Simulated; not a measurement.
**BeF$_{2}$ (P1) at 2 levels of theory**

One geometry, relaxed with PBE; plane waves with PAW potentials, scalar-relativistic. No spin polarisation. Gaps are the least over mesh and band path; pressure is positive in compression.

```cif
data_structure
_symmetry_space_group_name_H-M 'P1'
_symmetry_Int_Tables_number 1
_cell_length_a 4.8570
_cell_length_b 4.8676
_cell_length_c 8.1029
_cell_angle_alpha 91.292
_cell_angle_beta 91.093
_cell_angle_gamma 119.072
_cell_volume 167.29
loop_
_atom_site_label
_atom_site_type_symbol
_atom_site_symmetry_multiplicity
_atom_site_Wyckoff_symbol
_atom_site_fract_x
_atom_site_fract_y
_atom_site_fract_z
_atom_site_occupancy
Be1 Be 1 a 0.31357 0.65019 0.06271 1
Be2 Be 1 a 0.68846 0.35151 0.56275 1
Be3 Be 1 a 0.35214 0.68418 0.43753 1
Be4 Be 1 a 0.64631 0.31376 0.93701 1
F1 F 1 a 0.28519 0.70732 0.25056 1
F2 F 1 a 0.98858 0.38963 0.98820 1
F3 F 1 a 0.41310 0.96202 0.97097 1
F4 F 1 a 0.56150 0.53668 0.03984 1
F5 F 1 a 0.47129 0.44056 0.45800 1
F6 F 1 a 0.61349 0.01100 0.50923 1
F7 F 1 a 0.04349 0.58360 0.53372 1
F8 F 1 a 0.62288 0.36953 0.74945 1
```

```tsv
level	cutoff (eV)	k mesh	gap (eV)	pressure (GPa)
PBE	420	6×6×4	8.02	0.0
```

What comes out on the same cell with r2SCAN?

```tsv
level	cutoff (eV)	k mesh	gap (eV)	pressure (GPa)
r2SCAN	500	6×6×4	8.85	-2.6
```

It was reached by relaxing an invented guess, and it needn't be the stable form of this composition.

Wall time of the runs with 12 atoms in the input, where recorded: PBE cell relaxation, 30 s; PBE single point, 76 s; r2SCAN single point, 2.1 min. They ran on 4 threads of Intel Xeon Platinum 8259CL (Skylake/Cascade Lake). Launch command: `dft run input.yaml --threads 4 --pin off --max-ram 8192MiB --backend cpu --events-out ev --progress --plain --runs-dir out`. Each time covers all that its run computed. The hosts were shared, and the program was a development build.
